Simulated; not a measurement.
hypothetical Re2B (space group P4/nmm)

```xyz
6
Lattice="3.4866 0.0000 0.0000 0.0000 3.4866 0.0000 0.0000 0.0000 5.9079" Properties=species:S:1:pos:R:3 pbc="T T T"
Re     0.0000     0.0000     0.0000
Re     1.7433     1.7433     0.0000
Re     1.7433     0.0000     2.0604
Re     0.0000     1.7433     3.8474
B      1.7433     0.0000     4.2033
B      0.0000     1.7433     1.7046
```

The slice is a (001) plane (indices of the conventional cell) through the point (0.500, 0.000, 0.711) (fractional), spanned by u = [100] and v = [010] in vectors of this cell: u (3.49 Å) and v (3.49 Å, at 90° to u). It covers one period; positions are fractions (u, v).

Method: LDA (plane waves to 420 eV, PAW, scalar-relativistic). k mesh 13×13×8. Inside the PAW spheres the values are not all-electron values, and peaks at nuclei hang on which shells count as valence. Re2B is run without spin polarisation. Re2B was placed on the given prototype; in this space group it isn't among the measured cells at hand, so it is a hypothetical phase, unless it forms under other conditions. Re2B was relaxed with its symmetry unable to fall. Spin-orbit coupling is left out, though Re is heavy.

Three fields on this plane, each scaled to ten steps between its own extremes (0 low, 9 high; the total valence density on a logarithmic scale, the potential cut 8 eV below its top; x marks points blanked near nuclei; v = 0 in the bottom row):

Map A
```
|xxxxxxxx2110000000112xxxxxxx|
|xxxxxxx321100000001123xxxxxx|
|xxxxxxx322111111111223xxxxxx|
|xxxxxxx322222222222223xxxxxx|
|xxxxxx33333334443333333xxxxx|
|xxxxx3333345566655433333xxxx|
|xx3333334567889887654333333x|
|222223345689xxxxx98654332222|
|1112233568xxxxxxxxx865332211|
|111123468xxxxxxxxxxx86432111|
|000123579xxxxxxxxxxx97532100|
|00012358xxxxxxxxxxxxx8532100|
|00012468xxxxxxxxxxxxx8642100|
|00012469xxxxxxxxxxxxx9642100|
|00012468xxxxxxxxxxxxx8642100|
|00012358xxxxxxxxxxxxx8532100|
|000123579xxxxxxxxxxx97532100|
|111123468xxxxxxxxxxx86432111|
|1112233568xxxxxxxxx865332211|
|222223345689xxxxx98654332222|
|xx3333334567889887654333333x|
|xxxxx3333345566655433333xxxx|
|xxxxxx33333334443333333xxxxx|
|xxxxxxx322222222222223xxxxxx|
|xxxxxxx322111111111223xxxxxx|
|xxxxxxx321100000001123xxxxxx|
|xxxxxxxx2110000000112xxxxxxx|
|xxxxxxxx2110000000112xxxxxxx|
```

Map B
```
|xxxxxxxx8642111112468xxxxxxx|
|xxxxxxx985321111123589xxxxxx|
|xxxxxxx975321111123579xxxxxx|
|xxxxxxx964211111112469xxxxxx|
|xxxxxx97531100000113579xxxxx|
|xxxxx9753100001000013579xxxx|
|xx9997531000123210001357999x|
|888765310012xxxxx21001356788|
|6655431001xxxxxxxxx100134556|
|443321001xxxxxxxxxxx10012334|
|222211002xxxxxxxxxxx20011222|
|11111001xxxxxxxxxxxxx1001111|
|11111002xxxxxxxxxxxxx2001111|
|11111013xxxxxxxxxxxxx3101111|
|11111002xxxxxxxxxxxxx2001111|
|11111001xxxxxxxxxxxxx1001111|
|222211002xxxxxxxxxxx20011222|
|443321001xxxxxxxxxxx10012334|
|6655431001xxxxxxxxx100134556|
|888765310012xxxxx21001356788|
|xx9997531000123210001357999x|
|xxxxx9753100001000013579xxxx|
|xxxxxx97531100000113579xxxxx|
|xxxxxxx964211111112469xxxxxx|
|xxxxxxx975321111123579xxxxxx|
|xxxxxxx985321111123589xxxxxx|
|xxxxxxxx8642111112468xxxxxxx|
|xxxxxxxx8642111112468xxxxxxx|
```

Map C
```
|xxxxxxxx6899999999986xxxxxxx|
|xxxxxxx468899999998864xxxxxx|
|xxxxxxx567888777888765xxxxxx|
|xxxxxxx567666555666765xxxxxx|
|xxxxxx45654332223345654xxxxx|
|xxxxx4554310000000134554xxxx|
|xx4555542000000000002455554x|
|666666420000xxxxx00002466666|
|8887753000xxxxxxxxx000357788|
|998864100xxxxxxxxxxx00146889|
|999863000xxxxxxxxxxx00036899|
|99986300xxxxxxxxxxxxx0036899|
|99975200xxxxxxxxxxxxx0025799|
|99975200xxxxxxxxxxxxx0025799|
|99975200xxxxxxxxxxxxx0025799|
|99986300xxxxxxxxxxxxx0036899|
|999863000xxxxxxxxxxx00036899|
|998864100xxxxxxxxxxx00146889|
|8887753000xxxxxxxxx000357788|
|666666420000xxxxx00002466666|
|xx4555542000000000002455554x|
|xxxxx4554310000000134554xxxx|
|xxxxxx45654332223345654xxxxx|
|xxxxxxx567666555666765xxxxxx|
|xxxxxxx567888777888765xxxxxx|
|xxxxxxx468899999998864xxxxxx|
|xxxxxxxx6899999999986xxxxxxx|
|xxxxxxxx6899999999986xxxxxxx|
```

### Question
Assign the maps to these fields: electron localisation function (ELF); valence electron density; electrostatic potential energy of an electron, from the cell's mean.

### Answer
A is the valence electron density; B is the electron localisation function (ELF); C is the electrostatic potential energy of an electron, from the cell's mean.
